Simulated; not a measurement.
## Convex hull of Hg–Ge

Method: DFT PBE, scalar-relativistic, plane waves, PAW. Settings: cutoff 420 eV, Γ-centred meshes spaced at most about 0.3 Å⁻¹, and about 0.25 Å⁻¹ or finer for metals (2π included), Gaussian smearing. No spin polarisation.

Formation energies are uncorrected and refer to the elements' standard structures at the same level. The references include crystalline Hg.

These are static total energies at zero pressure. These runs have no spin–orbit coupling, which can matter for Hg.

Database cells and invented structures were relaxed alike (other known phases may be missing); the table has the lowest at each composition. The lowest database cells of Hg (-0.019) and Ge (-0.003) lie slightly below the reference, and the hull starts from those values.

```csv
phase,lowest structure,reached from,V (Å³/atom),ΔE_f (eV/atom),above hull (eV/atom),gap on mesh (eV)
Hg3Ge,Pm-3m (No. 221),Cu3Au (L1_2) type (Pm-3m),23.4,0.217,0.232,0.00
Hg2Ge,I4/mmm (No. 139),MoSi2 (C11b) type (I4/mmm),23.3,0.240,0.253,0.00
HgGe,Pmmm (No. 47),"AuCd (B19) type (Pmma), changed on relaxing",23.3,0.238,0.249,0.00
Hg2Ge3,Pm-3m (No. 221),random cell,29.1,0.810,0.820,0.00
HgGe2,I4/mmm (No. 139),"tetragonal zirconia type (P4_2/nmc), changed on relaxing",23.9,0.385,0.394,0.00
HgGe3,Pm-3m (No. 221),Cu3Au (L1_2) type (Pm-3m),21.0,0.344,0.351,0.00
```

No compound lies below the elements; the nearest is Hg3Ge at 0.217 eV/atom.

Hg3Ge in this cell would release 232 meV/atom by parting into 75.0 % Hg + 25.0 % Ge (shares of atoms). HgGe in this cell would release 249 meV/atom by parting into 50.0 % Hg + 50.0 % Ge (shares of atoms). Hg2Ge in this cell would release 253 meV/atom by parting into 66.7 % Hg + 33.3 % Ge (shares of atoms). Some candidate types were left out of the draw beforehand, so a known form may be missing.
